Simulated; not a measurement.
KCd4As3:
```yaml
crystal:
  lattice:
    - [2.22946, 1.28718, 11.90976]
    - [-2.22946, 1.28718, 11.90976]
    - [0.00000, -2.57436, 11.90976]
  atoms:
    - { symbol: Cd, position: [0.08808, 0.08808, 0.08808] }
    - { symbol: Cd, position: [0.91192, 0.91192, 0.91192] }
    - { symbol: Cd, position: [0.30155, 0.30155, 0.30155] }
    - { symbol: Cd, position: [0.69845, 0.69845, 0.69845] }
    - { symbol: As, position: [0.22763, 0.22763, 0.22763] }
    - { symbol: As, position: [0.77237, 0.77237, 0.77237] }
    - { symbol: As, position: [0.00000, 0.00000, 0.00000] }
    - { symbol: K, position: [0.50000, 0.50000, 0.50000] }
```

Relaxed with PBEsol. Special points in fractions of this cell's reciprocal vectors: Γ (0.000, 0.000, 0.000); T (0.500, 0.500, 0.500); H2 (0.826, 0.174, 0.500); H0 (0.500, -0.174, 0.174); L (0.500, 0.000, 0.000); S0 (0.337, -0.337, 0.000); S2 (0.663, 0.000, 0.337); F (0.500, 0.000, 0.500).

Q: List the band energies nearest the Fermi level at these points for DFT-PBEsol with PAW potentials.

A: In eV from the Fermi level; about four levels below and three above (degenerate sets whole), none deeper than 8.9 eV; points with the same levels are listed once.

```
k                     below           above
--  -----------------------  --------------
Γ   -0.52 -0.38 -0.38 -0.30  0.05 0.05 0.22
T   -0.22 -0.22 -0.10 -0.10  0.78 0.79 2.86
H2  -2.64 -2.02 -1.73 -1.71  1.55 1.96 2.20
L   -2.40 -1.47 -1.30 -1.03  0.40 1.33 1.92
S0  -2.65 -1.98 -1.77 -1.70  1.54 2.05 2.10
F   -2.38 -1.53 -1.04 -0.98  0.27 1.30 1.82
```

Space group R-3m. The workflow started from an entry of the Crystallography Open Database (COD, 200 K). Its standing as an ambient phase is unchecked. The PBEsol relaxation kept the symmetry of its start; its stability against distortions is not shown here. A small band overlap can be real or an error of a semilocal functional. The Fermi level of a semimetal is unsure by some 0.05 eV on such meshes. Spin–orbit coupling is left out wherever it is not named.

Potentials: the later of the program's two PAW sets.
